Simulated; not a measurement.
NiSb:
```cif
data_Ni3Sb3
_chemical_formula_sum 'Ni3 Sb3'
_space_group_name_H-M_alt 'P6/mmm'
_space_group_IT_number 191
_space_group_name_Hall '-P 6 2'
_cell_length_a 5.46783
_cell_length_b 5.46783
_cell_length_c 4.06981
_cell_angle_alpha 90.000
_cell_angle_beta 90.000
_cell_angle_gamma 120.000
loop_
_atom_site_label
_atom_site_type_symbol
_atom_site_symmetry_multiplicity
_atom_site_Wyckoff_symbol
_atom_site_fract_x
_atom_site_fract_y
_atom_site_fract_z
_atom_site_occupancy
Ni1 Ni 3 f 0.00000 0.50000 0.00000 1
Sb1 Sb 1 a 0.00000 0.00000 0.00000 1
Sb2 Sb 2 d 0.33333 0.66667 0.50000 1
```

This is the r²SCAN-relaxed structure.

Task: All from r²SCAN in a plane-wave PAW code, unless another level is named. Estimate the electronic character.

Result: metallic (no gap).

Task: What about the density of states at the Fermi level?

Result: 0.59 states/eV per atom (mean over ±0.08 eV).

Task: Next, the formation energy from the elements (no fitted shifts)?

Result: -0.035 eV/atom.

The cell is a constructed one: a structure type filled with these elements; neither database checked (COD, Materials Project) lists it. COD files the formula under space group No. 194. Its standing as an ambient phase is unchecked. The cell was relaxed with r²SCAN under the symmetry of its start; whether a distortion lowers the energy is not shown. The workflow began spin-polarised and lost its moments. The references are the lowest solids computed at this level, not always the standard phases. Scalar-relativistic: spin–orbit coupling is off unless named, which matters more the heavier the elements.

Potentials: the earlier of the program's two PAW sets. The files were generated under PBE; for other functionals the program regenerates the frozen cores, and for LDA and PBEsol the local potential too.
